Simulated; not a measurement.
A starting guess for AlGa3N4:

```
CELL_PARAMETERS angstrom
      3.16975     0.00000     0.00000
     -1.58487     2.74508     0.00000
      0.00000     0.00000    10.26886
ATOMIC_POSITIONS crystal
  Ga 0.66667 0.33333 0.00000
  N  0.66667 0.33333 0.19245
  Ga 0.00000 0.00000 0.25322
  N  0.00000 0.00000 0.44567
  Ga 0.66667 0.33333 0.50645
  N  0.66667 0.33333 0.69890
  Al 0.00000 0.00000 0.75967
  N  0.00000 0.00000 0.94232
```

Task: What pressure and largest force component does plane-wave PAW PBE find here?

Result: 5.4 GPa and 1.19 eV/Å.

Task: Cell and atoms are relaxed under the start's symmetry. What changes?

Result: The volume grows by 2.8 % and the energy changes by -12 meV/atom; space group P3m1. Structure at the end of this first relaxation, on a coarse k-mesh:
```
CELL_PARAMETERS angstrom
      3.19519     0.00000     0.00000
     -1.59759     2.76711     0.00000
      0.00000     0.00000    10.38757
ATOMIC_POSITIONS crystal
  Ga 0.66667 0.33333 0.00245
  N  0.66667 0.33333 0.19270
  Ga 0.00000 0.00000 0.25546
  N  0.00000 0.00000 0.44579
  Ga 0.66667 0.33333 0.50891
  N  0.66667 0.33333 0.69978
  Al 0.00000 0.00000 0.75501
  N  0.00000 0.00000 0.93858
```

The start of the workflow was typed in or built on a structure type; neither database checked (COD, Materials Project) lists it. Whether it is the stable phase at ambient conditions was not checked. Symmetry was held in the PBE relaxation; its stability against distortions is not shown here.

Potentials: the earlier of the program's two PAW sets.
